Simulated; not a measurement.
A run. Input:

Input:
```yaml
crystal:
  lattice:
    - [4.1273500215, 0.0, 0.0]
    - [-2.0636750108, 3.5743899689, 0.0]
    - [0.0, 0.0, 40.0]
  periodic: [true, true, false]
  atoms:
    - { symbol: Te, position: [0.6666666667, 0.3333333333, 0.4144055] }
    - { symbol: Ga, position: [0.0, 0.0, 0.4369054] }
    - { symbol: Te, position: [0.0, 0.0, 0.4999554] }
    - { symbol: In, position: [0.3333333333, 0.6666666667, 0.5477684] }
    - { symbol: Te, position: [0.6666666667, 0.3333333333, 0.5855945] }
kpoints:
  mp_grid: { grid: [12, 12, 1] }
hamiltonian:
  xc: r2scan
  dispersion: d4
  pseudopotentials: { kind: paw }
scf:
  occupations: { method: gaussian, width: 0.05 }
relax:
  f_tol: 0.02
  max_steps: 150
  cell: {}
output:
  eigenvalues: true
```

Output (shortened):

```
Pseudopotential: Te, paw, valence charge 16
Pseudopotential: Ga, paw, valence charge 13
Pseudopotential: In, paw, valence charge 13
Functional definition: r2SCAN
Crystal: 5 atoms, lattice volume = 590.110 Å³
Basis set: ecut = 500 eV, 14971 PW (Γ), exchange–correlation on 128×128×1200 points (64 copies of the dense FFT grid, shifted against one another)
Bands: 45, of which v1, the nominal top of the filled ones, is band 37 counted from 1 (36 counted from 0)
Symmetry: 6 space group operations
Space group: P3m1 (ITA 156), of the structure as read, at distance tolerance 8.4e-5 Å
k-points: 19 of 144 (time reversal used)
SCF 1 converged in 12 iterations: F = -30388.490024 eV  dr2 = 3.87e-9
relax step   1: F+E_penalty+E_count = -30388.49002422 eV  Δ(F+E_penalty+E_count) = +0.000e0 eV  max|allowed force component| = 1.920e0 eV/Å  Δτ_max = 0.0000 Å  P = +5.277 N/m  Ω = 590.110 Å³  fix = [c, alpha, beta]  reactions: c +0.000 N/m  (12 SCF iters, dr2 …
Crystal: 5 atoms, lattice volume = 598.787 Å³
Basis set: ecut = 500 eV, 15223 PW (Γ), exchange–correlation on 128×128×1200 points (64 copies of the dense FFT grid, shifted against one another)
the search or the solves at the SCF's close seem to have found levels that the self-consistency loop had missed (the run counts 2) …
SCF 2 converged in 9 iterations: F = -30388.840741 eV  dr2 = 2.13e-7
relax step   2: F+E_penalty+E_count = -30388.84074147 eV  Δ(F+E_penalty+E_count) = -3.507e-1 eV  max|allowed force component| = 3.086e-1 eV/Å  Δτ_max = 0.1949 Å  P = +2.031 N/m  Ω = 598.787 Å³  energy of the carried Pulay correction = -3.321e-4 eV  fix = [c, …
Crystal: 5 atoms, lattice volume = 614.568 Å³
Basis set: ecut = 500 eV, 15739 PW (Γ), exchange–correlation on 128×128×1200 points (64 copies of the dense FFT grid, shifted against one another)
the search or the solves at the SCF's close seem to have found levels that the self-consistency loop had missed (the run counts 2) …
SCF 3 converged in 9 iterations: F = -30388.877877 eV  dr2 = 7.97e-8
relax step   3: F+E_penalty+E_count = -30388.87787726 eV  Δ(F+E_penalty+E_count) = -3.714e-2 eV  max|allowed force component| = 2.099e-1 eV/Å  Δτ_max = 0.0522 Å  P = +0.366 N/m  Ω = 614.568 Å³  energy of the carried Pulay correction = -9.239e-4 eV  fix = [c, …
Crystal: 5 atoms, lattice volume = 621.513 Å³
Basis set: ecut = 500 eV, 15895 PW (Γ), exchange–correlation on 128×128×1200 points (64 copies of the dense FFT grid, shifted against one another)
SCF 4 converged in 8 iterations: F = -30388.880496 eV  dr2 = 7.00e-8
relax step   4: F+E_penalty+E_count = -30388.88049579 eV  Δ(F+E_penalty+E_count) = -2.619e-3 eV  max|allowed force component| = 8.659e-2 eV/Å  Δτ_max = 0.0374 Å  P = +0.022 N/m  Ω = 621.513 Å³  energy of the carried Pulay correction = -1.179e-3 eV  fix = [c, …
Crystal: 5 atoms, lattice volume = 620.149 Å³
Basis set: ecut = 500 eV, 15847 PW (Γ), exchange–correlation on 128×128×1200 points (64 copies of the dense FFT grid, shifted against one another)
SCF 5 converged in 8 iterations: F = -30388.881606 eV  dr2 = 3.34e-8
relax step   5: F+E_penalty+E_count = -30388.88160571 eV  Δ(F+E_penalty+E_count) = -1.110e-3 eV  max|allowed force component| = 3.160e-2 eV/Å  Δτ_max = 0.0164 Å  P = +0.006 N/m  Ω = 620.149 Å³  energy of the carried Pulay correction = -1.130e-3 eV  fix = [c, …
Crystal: 5 atoms, lattice volume = 620.113 Å³
SCF 6 converged in 6 iterations: F = -30388.881693 eV  dr2 = 5.79e-8
relax step   6: F+E_penalty+E_count = -30388.88169336 eV  Δ(F+E_penalty+E_count) = -8.766e-5 eV  max|allowed force component| = 5.814e-3 eV/Å  Δτ_max = 0.0032 Å  P =  0.000 N/m  Ω = 620.113 Å³  energy of the carried Pulay correction = -1.128e-3 eV  fix = [c, …
Crystal: 5 atoms, lattice volume = 620.113 Å³
SCF 7 converged in 10 iterations: F = -30388.883014 eV  dr2 = 1.83e-12
relax step   7: F+E_penalty+E_count = -30388.88301373 eV  Δ(F+E_penalty+E_count) = -1.320e-3 eV  max|allowed force component| = 5.694e-3 eV/Å  Δτ_max = 0.0000 Å  P = +0.009 N/m  Ω = 620.113 Å³  fix = [c, alpha, beta]  reactions: c +0.000 N/m  stress off …
SCF converged after 10 iterations
Free energy (F): -30388.883014 eV
Harris-Foulkes:  -30388.883014 eV  (|F-HF|=5.75e-10)
Internal energy: -30388.883014 eV  (E = F + TS)
E sigma→0 (E₀):  -30388.883014 eV
Fermi energy:    -4.842763 eV
--- Per-component energies (eV) ---
  E_band       = -1924.034745
  E_kinetic    = 897.809011
  E_local      = -227581.981444  (includes V_loc(G=0)·N_el)
  E_nonlocal   = -134.468058
  E_hartree    = 113639.467100
  E_xc         = -606.658556
  E_vxc        = -498.176137  (∫ρ·V_xc dr)
  E_paw        = -20250.745688  (= ΣΔE_a)
  E_vpaw       = -1917.131477  (= ΣTr[D̂ρ^β])
  E_aug_tail   = -0.000140  (compensation charges beyond the density's cutoff)
  E_vtau       = 30.979214  (kinetic-family band-sum trace: ∫τ·v_τ [+ j·A + Jᵃ·Aᵃ] dr)
  E_ewald      = 103647.056855
  E_disp       = -0.529136  (pairwise vdW)
  E_core_change = 1.167042  (= ΣΔE_core)
  E_smearing   =  0.000000  (= −TS)
  E_closure    =  0.000000  (closes the sum)
  Σ components = -30388.883014   (vs F -30388.883014, Δ=0.00e0)
--- Forces (eV/Å), atoms counted from 1 ---
  atom   1  Te     0.00000000     0.00000000    -0.00274269
  atom   2  Ga     0.00000000     0.00000000     0.00569340
  atom   3  Te     0.00000000     0.00000000    -0.00374338
  atom   4  In     0.00000000     0.00000000     0.00354757
  atom   5  Te     0.00000000     0.00000000    -0.00275563
  max |Σ_I F_I| component: 7.46e-7 eV/Å
--- 2D stress c σ (N/m, compression-positive) ---
        0.008868       0.000000       0.000000
        0.000000       0.008868       0.000000
        0.000000       0.000000       0.000000
  P = ½ c Tr σ = 0.0089 N/m
--- Band table (eV; the first three rows and the last of 19) ---
  k-point 0: bands = ["-43.1314", "-43.1314", "-43.0523", "-43.0523", "-43.0255", "-42.2209", "-42.1639", "-42.1639", "-42.0309", "-42.0309", "-41.8314", "-41.8314", "-41.8081", "-41.8081", "-41.7977", "-21.1273", "-21.0985", "-21.0985", "-21.0492", …
  k-point 1: bands = ["-43.1314", "-43.1312", "-43.0523", "-43.0523", "-43.0254", "-42.2209", "-42.1639", "-42.1639", "-42.0308", "-42.0307", "-41.8314", "-41.8313", "-41.8081", "-41.8081", "-41.7976", "-21.1275", "-21.1006", "-21.0976", "-21.0498", …
  k-point 2: bands = ["-43.1314", "-43.1308", "-43.0525", "-43.0523", "-43.0251", "-42.2207", "-42.1641", "-42.1639", "-42.0308", "-42.0303", "-41.8314", "-41.8309", "-41.8083", "-41.8081", "-41.7974", "-21.1289", "-21.1055", "-21.0951", "-21.0515", …
  k-point 18: bands = ["-43.1302", "-43.1298", "-43.0528", "-43.0527", "-43.0240", "-42.2198", "-42.1644", "-42.1644", "-42.0296", "-42.0295", "-41.8303", "-41.8300", "-41.8085", "-41.8084", "-41.7964", "-21.1501", "-21.1097", "-21.0877", "-21.0531", …
  ° read free of the cell's end (the report's vacuum.weakly_bound_levels)
--- Relaxed structure (6 steps of the walk, 6 accepted, 1 SCFs on fresh bases) ---
  F+E_penalty+E_count = -30388.88301373 eV   max|allowed force component| = 5.694e-3 eV/Å   (the final SCF, on the basis selected at the relaxed cell)
  cell:  # Å, volume = 620.1132 Å³
    - [4.230972182419632, 2.959213828847811e-11, 2.594449551028173e-81]
    - [-2.1154860912354434, 3.664129392665893, 5.0969694172390047e-82]
    - [2.5143974099694082e-80, 2.0220756358068897e-80, 40.0]
  atoms:
    - { symbol: Te, position: [0.6666666666666665, 0.3333333333333332, 0.4094022275334497] }
    - { symbol: Ga, position: [-2.1401575059317795e-17, -1.5638676568097203e-17, 0.4389233243405626] }
    - { symbol: Te, position: [-2.0842959938694156e-17, -1.5843143893186956e-17, 0.5024670399766674] }
    - { symbol: In, position: [0.33333333333333326, 0.6666666666666666, 0.5481483362545471] }
    - { symbol: Te, position: [0.6666666666666665, 0.3333333333333332, 0.5856882718947733] }
```

Cost: very roughly 15 core-minutes on shared cores.

The layer was typed in or built on a layer type; whether it exists free-standing was not checked. The cell was relaxed with r²SCAN+D4 under the symmetry of its start; whether a distortion lowers the energy is not shown. Spin–orbit coupling is left out wherever it is not named.

Potentials: the later of the program's two PAW sets.

The program is a plane-wave DFT code.
